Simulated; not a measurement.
LiF built on the CsCl prototype, relaxed with r2SCAN, was run in a plane-wave code under altered settings. All numbers are computed, without spin polarisation but where a row says otherwise.

```
Li F
1.0
     2.51626    0.00000    0.00000
     0.00000    2.51626    0.00000
     0.00000    0.00000    2.51626
Li F
1 1
Direct
  0.00000 0.00000 0.00000
  0.50000 0.50000 0.50000
```

The base run's other keys:
```yaml
kpoints:
  mp_grid: { grid: [4, 4, 4] }
hamiltonian:
  xc: hse06
scf:
  occupations: { method: fixed }
  n_extra_bands: 4
```

It takes 12 iterations with 305 plane waves at 420 eV and 10 k points, and leaves a mean stress of +0.90 GPa. The gap over this mesh is 10.168 eV.

Outcomes, with energy and stress as changes against the base:
```csv
setting,outcome,ΔF (meV/atom),Δ mean stress (GPa),gap on the mesh (eV),iterations
"PBE hybrid, exx coeff -0.2, omega 0.3 1/Å",refused,–,–,–,–
"PBE hybrid, exx coeff 0.35, unscreened",converged,–,-1.4,12.157,12
hamiltonian.xc: hf,converged,–,-0.4,20.507,18
"PBE hybrid, exx coeff 0.4, unscreened",converged,–,-2.0,12.772,12
hamiltonian.pseudopotentials: ultrasoft,refused,–,–,–,–
"kpoints.mp_grid.grid: [0, 4, 4]",refused,–,–,–,–
```
A dash marks a value that wasn't obtained or can't be compared. Stress is positive in compression.

- PBE hybrid, exx coeff -0.2, omega 0.3 1/Å. It is rejected at once. Error: invalid value for `hamiltonian.xc.exx.coeff`: must be finite and in (0, 1]; got -0.2
- PBE hybrid, exx coeff 0.35, unscreened. That is 35 % exact exchange, at all ranges, against HSE06's 25 % screened at 0.208 1/Å. The mean stress moves by -1.4 GPa and the gap on the mesh by +1.988 eV (to 12.157). Totals of different functionals aren't comparable.
- hamiltonian.xc: hf. The mean stress moves by -0.4 GPa and the gap on the mesh by +10.338 eV (to 20.507). It's another functional on the same cell, so totals aren't comparable.
- PBE hybrid, exx coeff 0.4, unscreened. That is 40 % exact exchange, at all ranges, against HSE06's 25 % screened at 0.208 1/Å. The mean stress moves by -2.0 GPa and the gap on the mesh by +2.604 eV (to 12.772). Totals of different functionals aren't comparable.
- Error: YAML parse error: line 13 column 29: unknown variant `uspp`, expected one of nc, nc_fr, paw, paw_fr, all_electron
- kpoints.mp_grid.grid: [0, 4, 4]. The input is refused before any iteration. Error: invalid value for `kpoints.mp_grid.grid`: each dimension must be in 1..=255

The program warns that its thresholds are loose for a hybrid's stress.

The meshes of the hybrids are coarse, so their gaps aren't converged to the digits shown.
